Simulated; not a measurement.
# Data sheet: Gd (DFT)

Gd:
```yaml
crystal:
  lattice:
    - [0.00000, 2.58558, 2.58558]
    - [2.58558, 0.00000, 2.58558]
    - [2.58558, 2.58558, 0.00000]
  atoms:
    - { symbol: Gd, position: [0.00000, 0.00000, 0.00000], spin: 8.0 }
```

Space group Fm-3m (No. 225), fcc (Cu type); conventional cell a = 5.171 Å, b = 5.171 Å, c = 5.171 Å, α = 90.00°, β = 90.00°, γ = 90.00°.

Method: DFT-r²SCAN with PAW potentials. The cell and atoms are relaxed at this level. Other levels are named where they apply.

### Cell and energy

```yaml
volume_per_atom: 34.57 Å³
density: 7.55 g/cm³
```

### Electronic structure

```yaml
electronic_character: metallic (no gap)
Density of states at the Fermi level: 1.2 states/eV per atom (mean over ±0.08 eV)
```

### Magnetism

```yaml
magnetic_order: ferromagnetic
net_moment: 8.09 μB per atom
```

### Mechanics

```yaml
Bulk modulus (Birch–Murnaghan fit): 34.7 GPa
Pressure derivative B′: 3.0
Elastic constants (relaxed ions, GPa): C11 = 48.2, C12 = 29.0, C44 = 33.1
mechanical_stability: stable (all eigenvalues of C positive)
hill_bulk_and_shear_moduli: 35.4 and 20.2 GPa
Young's modulus: 50.9 GPa
Poisson's ratio: 0.26
debye_temperature_from_the_elastic_constants: 166 K
```

A made-up cell: these elements were put on the sites of a structure type; the Crystallography Open Database copy checked does not list it. It is not the phase usual at ambient conditions (space group No. 194). Symmetry was held in the r²SCAN relaxation; whether a distortion lowers the energy is not shown. Magnetic state: ferromagnetic, chosen from 3 collinear starts compared on coarse meshes (ties went to the first, and starts can fall back to one state), not a proven ground state. The 4f shell is in the valence, and the state reached may lie above the lowest one. Other orbital occupations within this spin state were not tried. No Hubbard U is applied. As this level gives no gap, shear constants depend on the k-mesh and smearing (Fermi–Dirac, 0.1 eV here). Spin–orbit coupling is left out wherever it is not named.

Potentials: the later of the program's two PAW sets.
